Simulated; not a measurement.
ZrO$_{2}$:
```xyz
12
Lattice="10.2061 0.0000 0.0000 0.0000 3.4269 0.0000 0.0000 0.0000 3.7661" Properties=species:S:1:pos:R:3 pbc="T T T"
Zr     8.9928     2.5702     2.8264
Zr     1.2133     0.8567     0.9397
Zr     6.3164     0.8567     0.9433
Zr     3.8898     2.5702     2.8228
O      2.2099     2.5702     1.5244
O      7.9962     0.8567     2.2417
O      2.8931     0.8567     3.4075
O      7.3130     2.5702     0.3586
O      4.8418     2.5702     0.9788
O      5.3643     0.8567     2.7872
O      0.2612     0.8567     2.8619
O      9.9449     2.5702     0.9042
```

Tensor components refer to the Cartesian frame of this cell.

Task: Give the high-frequency dielectric tensor and the Born effective charge tensors of the independent atoms from DFPT, DFT-LDA with PAW potentials.

Result: 
ε∞:
```
5.34  0.00  0.00
0.00  5.60  0.00
0.00  0.00  5.50
```
Z* of atom 1 (Zr), rows: field, columns: displacement, in e:
```
 5.21   0.00  -0.10
 0.00   5.60   0.00
-0.33   0.00   5.33
```
Z* of atom 5 (O), rows: field, columns: displacement, in e:
```
-2.76   0.00  -0.87
 0.00  -3.36   0.00
-0.95   0.00  -2.10
```
Z* of atom 9 (O), rows: field, columns: displacement, in e:
```
-2.45   0.00   0.08
 0.00  -2.25   0.00
 0.05   0.00  -3.23
```

Space group Pnma. The first step of the workflow began from a Materials Project structure, measured or hypothetical; the Crystallography Open Database copy checked does not list it. It is not the phase usual at ambient conditions (space group No. 14). The LDA relaxation kept the symmetry of its start; whether a distortion lowers the energy is not shown. No spin polarisation was allowed. Spin–orbit coupling is left out wherever it is not named.

Potentials: the later of the program's two PAW sets.
